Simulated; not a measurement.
Perturbing MgCl₂O₈

Base: a COD entry, its atoms then relaxed with PBE in this cell.

```
CELL_PARAMETERS angstrom
4.85705 0.00000 0.00000
0.00000 8.41719 0.00000
-3.78929 0.00000 6.90113
ATOMIC_POSITIONS crystal
Mg 0.00000 0.00000 0.00000
Mg 0.00000 0.50000 0.50000
Cl 0.30882 0.33098 0.24780
Cl 0.69118 0.83098 0.25220
Cl 0.69118 0.66902 0.75220
Cl 0.30882 0.16902 0.74780
O 0.27930 0.15936 0.21347
O 0.72070 0.65936 0.28653
O 0.72070 0.84064 0.78653
O 0.27930 0.34064 0.71347
O 0.05429 0.38095 0.28616
O 0.94571 0.88095 0.21384
O 0.94571 0.61905 0.71384
O 0.05429 0.11905 0.78616
O 0.60950 0.35595 0.42670
O 0.39050 0.85595 0.07330
O 0.39050 0.64405 0.57330
O 0.60950 0.14405 0.92670
O 0.29670 0.41438 0.08697
O 0.70330 0.91438 0.41303
O 0.70330 0.58562 0.91303
O 0.29670 0.08562 0.58697
```

Atoms are numbered from 1 in the order listed; like atoms form one site, named after its first atom.

Computed with an electronic-structure code: DFT, PBE, plane waves and PAW, scalar-relativistic, 420 eV cutoff, Γ-centred 5×3×3 k-points, Fermi–Dirac smearing 0.02 eV.

Gradients in 10²¹ V/m²:

```
site           atoms  V_zz base  η base  V_zz variant  η variant
  Mg            1, 2      -0.21    0.38         -0.62       0.98
  Cl      3, 4, 5, 6      -2.08    0.63         -2.63       0.51
  O7     7, 8, 9, 10      19.89    0.08         19.74       0.06
 O11  11, 12, 13, 14      19.92    0.09         19.76       0.10
 O15  15, 16, 17, 18       20.1    0.05         18.58       0.01
 O19  19, 20, 21, 22      18.36    0.03         16.56       0.03
```

**Question.** Which change was made?
A. volume scaled by 1.04, ions at fixed fractional positions
B. z compressed by 4 %, ions at fixed fractional positions
C. volume scaled by 0.95, ions at fixed fractional positions
D. atom 18 (O) moved by 0.15 Å along (0.036, -0.014, 0.145) Å

**Answer.** B. The largest change of V_zz is on O19, from 18.36 to 16.56. In per cent, |V_zz| changes by +27 on Cl, -10 to -1 on O (all sites that start above 0.5). On Mg V_xx and V_yy change places (or their axes turn by over 50°), so the two values of η hide a larger change.

For the variant: At this changed cell the PBE pressure is 9 GPa. The atoms aren't relaxed in the changed cell (largest force 2.2 eV/Å).

Time and hardware: 5 timed runs behind this (inputs of 22 atoms) took 41 s to 2.8 min of wall time each (median 47 s), on 2 threads of Arm Neoverse N1. Launch command: `dft run input.yaml --threads 2 --pin off --max-ram 5120MiB --backend cpu --events-out ev --progress --plain --runs-dir out`. The hosts were shared, so the times are rough. The program was a development build.
